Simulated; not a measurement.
A starting guess for CaTiN$_{2}$:

```
CELL_PARAMETERS angstrom
      5.89769     0.00000     0.00000
      0.00000     6.96499     0.00000
      0.00000     0.00000     5.61654
ATOMIC_POSITIONS crystal
  Ca 0.08300 0.62500 0.00000
  Ca 0.91700 0.37500 0.50000
  Ca 0.58300 0.87500 0.00000
  Ca 0.41700 0.12500 0.50000
  Ti 0.07800 0.12500 0.00000
  Ti 0.92200 0.87500 0.50000
  Ti 0.57800 0.37500 0.00000
  Ti 0.42200 0.62500 0.50000
  N  0.06800 0.11200 0.36500
  N  0.93200 0.88800 0.86500
  N  0.56800 0.38800 0.36500
  N  0.43200 0.61200 0.86500
  N  0.09500 0.64000 0.39500
  N  0.90500 0.36000 0.89500
  N  0.59500 0.86000 0.39500
  N  0.40500 0.14000 0.89500
```

Spin-polarised; directions of the starting spins, atom by atom: 0 0 0 0 ↑ ↑ ↑ ↑ 0 0 0 0 0 0 0 0.

Q: What pressure and largest force component does the unnamed program at the PBE level (PAW) find here?

A: 1.5 GPa and 2.49 eV/Å.

Q: Cell and atoms are relaxed under the start's symmetry. What changes?

A: The volume grows by 3.2 % and the energy changes by -210 meV/atom; space group Pna2_1. Structure at the end of this first relaxation, on a coarse k-mesh:
```
CELL_PARAMETERS angstrom
      6.06591     0.00000     0.00000
      0.00000     7.35625     0.00000
      0.00000     0.00000     5.33639
ATOMIC_POSITIONS crystal
  Ca 0.08943 0.62072 0.97475
  Ca 0.91057 0.37928 0.47475
  Ca 0.58943 0.87928 0.97475
  Ca 0.41057 0.12072 0.47475
  Ti 0.06674 0.12652 0.99862
  Ti 0.93326 0.87348 0.49862
  Ti 0.56674 0.37348 0.99862
  Ti 0.43326 0.62652 0.49862
  N  0.04501 0.09306 0.35178
  N  0.95499 0.90694 0.85178
  N  0.54501 0.40694 0.35178
  N  0.45499 0.59306 0.85178
  N  0.11736 0.66006 0.43486
  N  0.88264 0.33994 0.93486
  N  0.61736 0.83994 0.43486
  N  0.38264 0.16006 0.93486
```

The start of the workflow was typed in or built on a structure type; neither database checked (COD, Materials Project) lists it. COD files the formula under space group No. 31, 59. Whether it is the stable phase at ambient conditions was not checked. The cell was relaxed with PBE under the symmetry of its start; whether a distortion lowers the energy is not shown. The workflow began spin-polarised and lost its moments.

Potentials: the earlier of the program's two PAW sets.
